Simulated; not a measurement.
Input:

Input:
```yaml
crystal:
  lattice:
    - [4.5312753725, 0.0, 0.0]
    - [-2.2656376863, 3.9241995841, 0.0]
    - [0.0, 0.0, 4.968085185]
  atoms:
    - { symbol: Sb, position: [0.0, 0.0, 0.0] }
    - { symbol: Cu, position: [0.0, 0.0, 0.5] }
    - { symbol: Cu, position: [0.3333333333, 0.6666666667, 0.0] }
    - { symbol: Cu, position: [0.6666666667, 0.3333333333, 0.0] }
kpoints:
  mp_grid: { grid: [11, 11, 8] }
basis: { xc_grid: 2 }
hamiltonian:
  xc: pbe
  pseudopotentials: { kind: paw }
scf:
  occupations: { method: gaussian, width: 0.05 }
relax:
  f_tol: 0.01
  max_steps: 60
  cell: { stress_tol: 0.008 }
output: { eigenvalues: true }
```

Output (shortened):

```
Pseudopotential: Sb, paw, valence charge 15
Pseudopotential: Cu, paw, valence charge 19
Functional definition: PBE
Crystal: 4 atoms, lattice volume = 88.341 Å³
Basis set: ecut = 420 eV, 1739 PW (Γ), exchange–correlation on 64×64×72 points (8 copies of the dense FFT grid, shifted against one another)
Bands: 44, of which v1, the nominal top of the filled ones, is band 36 counted from 1 (35 counted from 0)
Symmetry: 24 space group operations
Space group: P6/mmm (ITA 191), of the structure as read, at distance tolerance 4.5e-5 Å
k-points: 80 of 968
SCF iter   1: F=—  HF=-26358.323732 eV  |F-HF|=—  |Δ(HF+E_count)|=         —  Δρ=4.36e-3  dr2=2.26e-2  ethr=1.77e-3  ⟨swp⟩=6.8  Hψ=14400  notcnv=0  defer=11
preconditioner: auto → LDOS
SCF iter   2: F=—  HF=-26358.326571 eV  |F-HF|=—  |Δ(HF+E_count)|=   2.84e-3  Δρ=8.59e-3  dr2=4.11e-2  ethr=3.13e-5  ⟨swp⟩=2.0  Hψ=6067  notcnv=0  defer=216
SCF iter   3: F=—  HF=-26358.323170 eV  |F-HF|=—  |Δ(HF+E_count)|=   3.40e-3  Δρ=5.65e-3  dr2=1.65e-2  ethr=3.13e-5  ⟨swp⟩=2.0  Hψ=6608  notcnv=0  defer=216
SCF iter   4: F=—  HF=-26358.319505 eV  |F-HF|=—  |Δ(HF+E_count)|=   3.67e-3  Δρ=1.62e-3  dr2=1.28e-3  ethr=2.29e-5  ⟨swp⟩=2.0  Hψ=5059  notcnv=0  defer=214
SCF iter   5: F=—  HF=-26358.319213 eV  |F-HF|=—  |Δ(HF+E_count)|=   2.92e-4  Δρ=4.62e-4  dr2=1.31e-4  ethr=1.78e-6  ⟨swp⟩=2.0  Hψ=4980  notcnv=0  defer=209
SCF iter   6: F=—  HF=-26358.319198 eV  |F-HF|=—  |Δ(HF+E_count)|=   1.48e-5  Δρ=1.13e-4  dr2=1.01e-5  ethr=1.82e-7  ⟨swp⟩=2.0  Hψ=4244  notcnv=0  defer=209
SCF iter   7: F=—  HF=-26358.319201 eV  |F-HF|=—  |Δ(HF+E_count)|=   3.10e-6  Δρ=1.67e-5  dr2=3.63e-7  ethr=1.41e-8  ⟨swp⟩=2.0  Hψ=4626  notcnv=0  defer=209
SCF iter   8: F=-26358.319201 eV  HF=-26358.319201 eV  |F-HF|=3.98e-8  |Δ(HF+E_count)|=   1.89e-7  Δρ=9.55e-6  dr2=7.18e-8  ethr=1.39e-10  ⟨swp⟩=9.6  Hψ=15787  notcnv=0
SCF 1 converged in 8 iterations: F = -26358.319201 eV  dr2 = 7.18e-8
relax step   1: F+E_penalty+E_count = -26358.31920125 eV  Δ(F+E_penalty+E_count) = +0.000e0 eV  max|allowed force component| = 8.789e-17 eV/Å  Δτ_max = 0.0000 Å  P = -0.133 GPa  Ω = 88.341 Å³  (8 SCF iters, dr2 threshold 1.00e-7 eV, accepted)
Crystal: 4 atoms, lattice volume = 88.127 Å³
Basis set: ecut = 420 eV, 1727 PW (Γ), exchange–correlation on 64×64×72 points (8 copies of the dense FFT grid, shifted against one another)
iter 1 solved again at ethr=2.67e-7 eV; its pass at ethr=3.10e-3 eV (dr2=1.92e-4 eV) is discarded
SCF iter   1: F=—  HF=-26358.319967 eV  |F-HF|=—  |Δ(HF+E_count)|=         —  Δρ=5.94e-4  dr2=2.33e-4  ethr=2.67e-7  ⟨swp⟩=2.7  Hψ=15305  notcnv=0
preconditioner: auto → LDOS
SCF iter   2: F=—  HF=-26358.320344 eV  |F-HF|=—  |Δ(HF+E_count)|=   3.77e-4  Δρ=1.88e-3  dr2=1.93e-3  ethr=2.67e-7  ⟨swp⟩=3.0  Hψ=6453  notcnv=0
SCF iter   3: F=—  HF=-26358.319938 eV  |F-HF|=—  |Δ(HF+E_count)|=   4.06e-4  Δρ=3.08e-4  dr2=5.36e-5  ethr=2.67e-7  ⟨swp⟩=2.9  Hψ=6396  notcnv=0
SCF iter   4: F=—  HF=-26358.319925 eV  |F-HF|=—  |Δ(HF+E_count)|=   1.26e-5  Δρ=7.02e-5  dr2=2.44e-6  ethr=7.44e-8  ⟨swp⟩=2.0  Hψ=5637  notcnv=0
SCF iter   5: F=-26358.319924 eV  HF=-26358.319925 eV  |F-HF|=1.80e-7  |Δ(HF+E_count)|=   6.44e-7  Δρ=2.44e-5  dr2=2.90e-7  ethr=5.56e-10  ⟨swp⟩=3.2  Hψ=14315  notcnv=0
SCF 2 converged in 5 iterations: F = -26358.319924 eV  dr2 = 2.90e-7
relax step   2: F+E_penalty+E_count = -26358.31992437 eV  Δ(F+E_penalty+E_count) = -7.231e-4 eV  max|allowed force component| = 4.163e-17 eV/Å  Δτ_max = 0.0000 Å  P = -0.033 GPa  Ω = 88.127 Å³  energy of the carried Pulay correction = +8.646e-5 eV  (5 SCF …
Crystal: 4 atoms, lattice volume = 88.045 Å³
iter 1 solved again at ethr=5.49e-8 eV; its pass at ethr=3.10e-3 eV (dr2=3.95e-5 eV) is discarded
SCF iter   1: F=—  HF=-26358.320049 eV  |F-HF|=—  |Δ(HF+E_count)|=         —  Δρ=2.94e-4  dr2=5.48e-5  ethr=5.49e-8  ⟨swp⟩=3.1  Hψ=15949  notcnv=0
preconditioner: auto → LDOS
SCF iter   2: F=—  HF=-26358.320142 eV  |F-HF|=—  |Δ(HF+E_count)|=   9.34e-5  Δρ=9.17e-4  dr2=4.63e-4  ethr=5.49e-8  ⟨swp⟩=3.0  Hψ=6607  notcnv=0
SCF iter   3: F=—  HF=-26358.320047 eV  |F-HF|=—  |Δ(HF+E_count)|=   9.49e-5  Δρ=1.72e-4  dr2=1.72e-5  ethr=5.49e-8  ⟨swp⟩=3.0  Hψ=6468  notcnv=0
SCF iter   4: F=—  HF=-26358.320043 eV  |F-HF|=—  |Δ(HF+E_count)|=   4.14e-6  Δρ=2.33e-5  dr2=3.52e-7  ethr=2.38e-8  ⟨swp⟩=2.0  Hψ=4588  notcnv=0
SCF iter   5: F=—  HF=-26358.320043 eV  |F-HF|=—  |Δ(HF+E_count)|=   1.35e-8  Δρ=2.43e-5  dr2=2.90e-7  ethr=1.25e-10  ⟨swp⟩=6.1  Hψ=15605  notcnv=0
SCF iter   6: F=-26358.320043 eV  HF=-26358.320043 eV  |F-HF|=1.58e-8  |Δ(HF+E_count)|=   6.27e-8  Δρ=5.50e-6  dr2=1.55e-8  ethr=1.25e-10  ⟨swp⟩=3.0  Hψ=12496  notcnv=0
SCF 3 converged in 6 iterations: F = -26358.320043 eV  dr2 = 1.55e-8
relax step   3: F+E_penalty+E_count = -26358.32004299 eV  Δ(F+E_penalty+E_count) = -1.186e-4 eV  max|allowed force component| = 1.480e-16 eV/Å  Δτ_max = 0.0000 Å  P = +0.005 GPa  Ω = 88.045 Å³  energy of the carried Pulay correction = +1.187e-4 eV  (6 SCF …
Crystal: 4 atoms, lattice volume = 88.055 Å³
iter 1 solved again at ethr=7.18e-10 eV; its pass at ethr=3.10e-3 eV (dr2=5.17e-7 eV) is discarded
SCF iter   1: F=—  HF=-26358.320035 eV  |F-HF|=—  |Δ(HF+E_count)|=         —  Δρ=3.35e-5  dr2=6.99e-7  ethr=7.18e-10  ⟨swp⟩=3.0  Hψ=15290  notcnv=0
preconditioner: auto → LDOS
SCF iter   2: F=—  HF=-26358.320042 eV  |F-HF|=—  |Δ(HF+E_count)|=   6.96e-6  Δρ=1.03e-4  dr2=5.92e-6  ethr=7.18e-10  ⟨swp⟩=3.0  Hψ=6562  notcnv=0
SCF iter   3: F=—  HF=-26358.320040 eV  |F-HF|=—  |Δ(HF+E_count)|=   1.21e-6  Δρ=1.94e-5  dr2=2.15e-7  ethr=7.18e-10  ⟨swp⟩=3.0  Hψ=6447  notcnv=0
SCF iter   4: F=—  HF=-26358.320040 eV  |F-HF|=—  |Δ(HF+E_count)|=   5.18e-8  Δρ=3.89e-6  dr2=8.37e-9  ethr=2.99e-10  ⟨swp⟩=2.0  Hψ=4636  notcnv=0
SCF iter   5: F=-26358.320040 eV  HF=-26358.320040 eV  |F-HF|=5.82e-11  |Δ(HF+E_count)|=   1.61e-9  Δρ=4.15e-7  dr2=7.68e-11  ethr=2.11e-12  ⟨swp⟩=3.0  Hψ=13750  notcnv=0
SCF 4 converged in 5 iterations: F = -26358.320040 eV  dr2 = 7.68e-11
relax step   4: F+E_penalty+E_count = -26358.32004041 eV  Δ(F+E_penalty+E_count) = +2.583e-6 eV  max|allowed force component| = 2.718e-17 eV/Å  Δτ_max = 0.0000 Å  P = +0.000 GPa  Ω = 88.055 Å³  energy of the carried Pulay correction = +1.148e-4 eV  (5 SCF …
Crystal: 4 atoms, lattice volume = 88.055 Å³
iter 1 solved again at ethr=1.47e-7 eV; its pass at ethr=3.10e-3 eV (dr2=1.06e-4 eV) is discarded
SCF iter   1: F=—  HF=-26358.319921 eV  |F-HF|=—  |Δ(HF+E_count)|=         —  Δρ=8.68e-6  dr2=9.08e-9  ethr=1.47e-7  ⟨swp⟩=3.3  Hψ=23385  notcnv=0
preconditioner: auto → LDOS
SCF iter   2: F=—  HF=-26358.319930 eV  |F-HF|=—  |Δ(HF+E_count)|=   9.44e-6  Δρ=1.55e-5  dr2=1.21e-7  ethr=1.26e-11  ⟨swp⟩=3.1  Hψ=8276  notcnv=0
SCF iter   3: F=—  HF=-26358.319930 eV  |F-HF|=—  |Δ(HF+E_count)|=   5.28e-9  Δρ=1.46e-5  dr2=1.13e-7  ethr=1.26e-11  ⟨swp⟩=3.0  Hψ=7379  notcnv=0
SCF iter   4: F=—  HF=-26358.319930 eV  |F-HF|=—  |Δ(HF+E_count)|=   2.13e-8  Δρ=6.01e-6  dr2=1.81e-8  ethr=1.26e-11  ⟨swp⟩=2.0  Hψ=6239  notcnv=0
SCF iter   5: F=—  HF=-26358.319930 eV  |F-HF|=—  |Δ(HF+E_count)|=   3.90e-9  Δρ=1.33e-6  dr2=8.66e-10  ethr=1.26e-11  ⟨swp⟩=2.0  Hψ=4831  notcnv=0
SCF iter   6: F=—  HF=-26358.319930 eV  |F-HF|=—  |Δ(HF+E_count)|=  1.86e-10  Δρ=2.07e-7  dr2=2.04e-11  ethr=1.20e-12  ⟨swp⟩=2.0  Hψ=4697  notcnv=0
SCF iter   7: F=-26358.319930 eV  HF=-26358.319930 eV  |F-HF|=0.00e0  |Δ(HF+E_count)|=  7.28e-12  Δρ=1.66e-8  dr2=2.39e-13  ethr=1.00e-12  ⟨swp⟩=5.0  Hψ=15366  notcnv=0
SCF 5 converged in 7 iterations: F = -26358.319930 eV  dr2 = 2.39e-13
relax step   5: F+E_penalty+E_count = -26358.31993020 eV  Δ(F+E_penalty+E_count) = +1.102e-4 eV  max|allowed force component| = 6.939e-17 eV/Å  Δτ_max = 0.0000 Å  P = +0.001 GPa  Ω = 88.055 Å³  stress off target by 2.43e-3 GPa  SCF on the basis re-selected at …
basis re-selected at this cell: Δ(F+E_penalty+E_count) = +1.102e-4 eV, ΔP = +0.001 GPa vs the last step
the relaxation is at rest under the 24 symmetry operations that the run kept from its start: a minimum is not shown …
SCF converged after 7 iterations
Free energy (F): -26358.319930 eV
Harris-Foulkes:  -26358.319930 eV  (|F-HF|=0.00e0)
Internal energy: -26358.318525 eV  (E = F + TS)
E sigma→0 (E₀):  -26358.319228 eV
Entropy (-TS):   -0.001405 eV (-0.351 meV/atom)
Fermi energy:    9.640220 eV
--- Per-component energies (eV) ---
  E_band       = -1679.071931
  E_kinetic    = 1108.308887
  E_local      = -18434.008213  (includes V_loc(G=0)·N_el)
  E_nonlocal   = 1559.625536
  E_hartree    = 8210.677255
  E_xc         = -401.807610
  E_vxc        = -435.840100  (∫ρ·V_xc dr)
  E_paw        = -9590.303051  (= ΣΔE_a)
  E_vpaw       = -1898.513397  (= ΣTr[D̂ρ^β])
  E_aug_tail   = 0.000857  (compensation charges beyond the density's cutoff)
  E_ewald      = -8810.812187
  E_smearing   = -0.001405  (= −TS)
  E_closure    = 0.000000  (closes the sum)
  Σ components = -26358.319930   (vs F -26358.319930, Δ=0.00e0)
  [band-id]    e_kinetic+e_local+e_nonlocal+2·e_hartree+e_vxc+e_vpaw+e_augmentation_tail = -1679.071919   (vs E_band -1679.071931, Δ=1.12e-5)
--- Forces (eV/Å), atoms counted from 1 ---
  atom   1  Sb     0.00000000     0.00000000     0.00000000
  atom   2  Cu     0.00000000     0.00000000     0.00000000
  atom   3  Cu     0.00000000     0.00000000     0.00000000
  atom   4  Cu     0.00000000     0.00000000     0.00000000
  max |Σ_I F_I| component: 1.85e-17 eV/Å
--- Stress (GPa, compression-positive) ---
        0.000288       0.000000       0.000000
        0.000000       0.000288       0.000000
        0.000000       0.000000       0.002435
  P = ⅓ Tr σ = 0.0010 GPa (0.010 kbar)
--- Band table (eV; the first three rows and the last of 80) ---
  k-point 0: bands = ["-103.2967", "-103.2918", "-102.9148", "-60.7610", "-60.7610", "-60.7314", "-60.7314", "-60.5688", "-60.5634", "-60.4997", "-60.2318", "-60.2318", "-19.8422", "-19.8184", "-19.8184", "-19.7788", "-19.7788", "-2.0612", "4.8433", "4.8433", …
  k-point 1: bands = ["-103.2967", "-103.2918", "-102.9149", "-60.7610", "-60.7610", "-60.7314", "-60.7314", "-60.5688", "-60.5634", "-60.4998", "-60.2318", "-60.2318", "-19.8411", "-19.8184", "-19.8184", "-19.7787", "-19.7787", "-2.0211", "4.8269", "4.8269", …
  k-point 2: bands = ["-103.2967", "-103.2918", "-102.9148", "-60.7610", "-60.7610", "-60.7314", "-60.7314", "-60.5688", "-60.5634", "-60.4998", "-60.2318", "-60.2318", "-19.8383", "-19.8184", "-19.8184", "-19.7785", "-19.7785", "-1.9186", "4.6110", "4.7888", …
  k-point 79: bands = ["-103.2945", "-103.2940", "-102.9148", "-60.7639", "-60.7481", "-60.7443", "-60.7286", "-60.5664", "-60.5658", "-60.5000", "-60.2318", "-60.2318", "-19.8315", "-19.8193", "-19.8183", "-19.7789", "-19.7788", "-0.7280", "3.7023", …
--- Relaxed structure (4 steps of the walk, 4 accepted, 1 SCFs on fresh bases) ---
  F+E_penalty+E_count = -26358.31993020 eV   max|allowed force component| = 6.939e-17 eV/Å   (the final SCF, on the basis selected at the relaxed cell)
  cell:  # Å, volume = 88.0548 Å³
    - [4.5342116299885715, 2.8886205649675957e-11, 0.0]
    - [-2.2671058150193018, 3.9267424576905072, 0.0]
    - [0.0, 0.0, 4.9455990348576515]
  atoms:
    - { symbol: Sb, position: [0.0, 0.0, 0.0] }
    - { symbol: Cu, position: [0.0, 0.0, 0.5] }
    - { symbol: Cu, position: [0.3333333333333333, 0.6666666666666667, 0.0] }
    - { symbol: Cu, position: [0.6666666666666667, 0.3333333333333333, 0.0] }
```

Cost: roughly 80 core-seconds on shared cores.

The start of the workflow was typed in or built on a structure type; neither database checked (COD, Materials Project) lists it. Whether it is the stable phase at ambient conditions was not checked. The PBE relaxation kept the symmetry of its start; its stability against distortions is not shown here. No spin polarisation was allowed. Its formation energy is positive at this level, so the cell may be metastable or incomplete. Scalar-relativistic: spin–orbit coupling is off unless named, which matters more the heavier the elements.

Potentials: the later of the program's two PAW sets.

The program is a plane-wave DFT code.
